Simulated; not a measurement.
## Notes on Cr2CS2

```
Cr S C
1.0
     1.58456    2.74453    0.00000
    -1.58456    2.74453    0.00000
     0.00000   -1.82969    8.21641
Cr S C
2 2 1
Direct
  0.37400 0.37400 0.12200
  0.62600 0.62600 0.87800
  0.23000 0.23000 0.69000
  0.77000 0.77000 0.31000
  0.00000 0.00000 0.00000
```

The numbers come from plane-wave PAW DFT: r2SCAN, with U_eff = 1.07 eV on Cr d (all-electron-ortho-atomic projectors), spin-orbit coupling, 500 eV, 7×7×7 Γ-centred k points, fermi-dirac occupations (width 0.0868 eV). Nothing was relaxed.

Magnetic state (reached from a saved solution, and it need not be the lowest): Cr1 along (0.50, 0.87, 0.00), Cr2 along (0.50, 0.87, 0.00).

(1) Where is the largest force?

(2) What happens at the Fermi level?

(3) Is the cell too large or too small?

(4) How large are the moments?

Origin: a known structure type with other elements, at an estimated volume, so it need not be a known compound. Caveats: another magnetic order, which this cell may not hold, can open a gap; the k mesh is coarse if the cell is a metal; atoms or cell far from equilibrium.

## Answers

(1) The largest is on Cr1 (and as large on other atoms): 2.23 eV/Å, components (0.00, 0.00, 2.23). It makes 119° with the line to a nearest neighbour, C5 at 2.09 Å.

(2) It is a metal, with about 1.3 states/eV a cell as the mean within 0.25 eV of the Fermi level, mostly Cr d (43 %), S p (41 %) and C p (12 %).

(3) The pressure is 1.8 GPa (compression positive), so with the atoms held at these fractions the cell would first expand; the forces are large, so a full relaxation may end otherwise. The principal stresses 1.2, 1.2, 3.1 GPa differ, so its shape would change too.

(4) Cr1 2.33, Cr2 2.33 μB of spin moment in small spheres round the atoms, which read low; net size 4.18 μB a cell.

The run behind this (5 atoms in its input) needed 5 min of wall time on 2 threads of Arm Neoverse V2, with a peak memory of 2.7 GiB. The command was `dft run input.yaml --threads 2 --pin off --max-ram 5120MiB --backend cpu --events-out ev --progress --plain --runs-dir out`. The host was shared with other jobs. The program was a development build.
